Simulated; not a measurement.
MgSe:
```yaml
crystal:
  lattice:
    - [4.25685, 0.00000, 0.00000]
    - [-2.12843, 3.68654, 0.00000]
    - [0.00000, 0.00000, 6.86517]
  atoms:
    - { symbol: Mg, position: [0.66667, 0.33333, 0.00204] }
    - { symbol: Mg, position: [0.33333, 0.66667, 0.50204] }
    - { symbol: Se, position: [0.66667, 0.33333, 0.62316] }
    - { symbol: Se, position: [0.33333, 0.66667, 0.12316] }
```

Relaxed with PBE. Special points in fractions of this cell's reciprocal vectors: Γ (0.000, 0.000, 0.000); M (0.500, 0.000, 0.000); K (0.333, 0.333, 0.000); A (0.000, 0.000, 0.500); L (0.500, 0.000, 0.500); H (0.333, 0.333, 0.500).

Problem. List the band energies nearest the valence-band maximum at these points for plane-wave PAW PBE.

Solution. In eV from the valence-band maximum; about four levels below and three above (degenerate sets whole), none deeper than 8.9 eV; points with the same levels are listed once.

```tsv
k	below	above
Γ	-0.50 -0.50 -0.07 -0.07 0.00	2.56 3.85 6.75 6.75
M	-1.86 -1.18 -0.92 -0.43	4.17 4.64 5.12
K	-2.34 -1.33 -1.33 -1.31	4.42 6.71 6.71
A	-0.29 -0.29 -0.29 -0.29	4.08 4.08 6.89 6.89
L	-0.84 -0.84 -0.82 -0.82	4.04 4.04 5.55 5.55
H	-1.90 -1.90 -0.54 -0.54	4.98 4.98 5.97 5.97
```

Space group P6_3mc (wurtzite). A made-up cell: these elements were put on the sites of a structure type; the Crystallography Open Database copy checked does not list it. COD files the formula under space group No. 225, so this cell is another polymorph or a model. Its standing as an ambient phase is unchecked. Symmetry was held in the PBE relaxation; whether a distortion lowers the energy is not shown. Spin–orbit coupling is left out wherever it is not named.

Potentials: the later of the program's two PAW sets.
